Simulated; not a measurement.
Bi₂TeO₂:
```xyz
5
Lattice="4.0359 0.0000 0.0000 -2.0180 3.4952 0.0000 0.0000 0.0000 7.3304" Properties=species:S:1:pos:R:3 pbc="T T T"
Bi     2.0180     1.1651     5.8524
Bi     0.0000     2.3302     1.4780
Te     0.0000     0.0000     3.6652
O      2.0180     1.1651     0.8385
O      0.0000     2.3302     6.4919
```

Relaxed with PBEsol. Independent-particle spectrum: no excitons, no local fields, no scissors shift; 0.1 eV broadening; ε₁ of the summed bands alone.

Q: Tabulate the dielectric function from PBEsol (plane waves, PAW).

A: 

```
E (eV)  ε₁ xx  ε₂ xx   ε₁ zz  ε₂ zz
------  -----  -----  ------  -----
0.0     16.51   0.00   18.19   0.00
0.3     16.74   0.00   18.43   0.00
0.6     17.53   0.00   19.22   0.00
0.9     19.20   0.00   20.93   0.00
1.2     23.41   0.59   25.65   1.51
1.5     31.60   9.12   26.59   7.55
1.8     19.81  21.28   28.41  11.27
2.1     13.58  18.03   29.69  21.43
2.4     11.64  20.18   15.13  29.48
2.7      6.50  19.84    5.74  22.83
3.0      3.62  15.99    6.17  17.73
3.3      2.31  16.12    9.08  18.24
3.6      0.88  14.24   10.97  25.25
3.9     -1.41  14.92   -6.16  31.26
4.2     -3.94   9.65  -11.70  17.64
4.5     -1.58   6.57  -10.73  11.54
4.8     -0.07   8.80   -8.33   9.27
5.1     -0.65   6.43   -8.62   5.94
5.4      0.12   8.19   -6.59   3.73
5.7     -1.81   6.88   -4.07   2.59
6.0     -0.59   6.42   -2.29   2.85
6.3     -0.72   7.33   -0.92   2.94
6.6     -2.31   7.43    0.02   5.37
6.9     -3.75   5.33   -2.10   5.66
7.2     -2.83   4.34   -2.74   4.92
7.5     -2.45   3.58   -2.83   3.92
7.8     -2.30   3.60   -2.64   3.83
8.1     -2.12   2.85   -2.67   2.97
8.4     -1.73   2.62   -2.72   2.37
8.7     -1.56   2.59   -1.85   2.08
9.0     -1.36   2.22   -1.80   2.02
9.3     -1.23   2.23   -1.65   2.05
9.6     -1.19   2.00   -1.64   1.54
9.9     -1.09   1.98   -1.22   1.72
10.2    -1.08   1.62   -1.44   1.38
10.5    -0.76   1.53   -1.13   0.95
10.8    -0.63   1.45   -0.66   0.90
11.1    -0.45   1.37   -0.40   1.11
11.4    -0.20   1.42   -0.31   1.25
11.7    -0.16   1.53   -0.36   1.40
12.0    -0.16   1.67   -0.43   1.34
```

Q: From ε at 1.5 eV (xx: 31.60 + 9.12i), find n, k, the normal reflectivity and the absorption coefficient.

A: n = 5.68, k = 0.803, R = 50 %, α = 2kE/ħc = 120000 cm⁻¹.

With all bands, ε∞ without local fields is 16.7 (xx = yy), 18.4 (zz). DFPT, with local fields, gives 15.7 (xx = yy), 15.6 (zz).

Space group P-3m1. The start of the workflow was typed in or built on a structure type; neither database checked (COD, Materials Project) lists it. Its standing as an ambient phase is unchecked. Symmetry was held in the PBEsol relaxation; whether a distortion lowers the energy is not shown. The volume moved by 21 % from the start of the relaxation. Spin–orbit coupling is left out wherever it is not named.

Potentials: the earlier of the program's two PAW sets. The files were generated under PBE; for other functionals the program regenerates the frozen cores, and for LDA and PBEsol the local potential too.
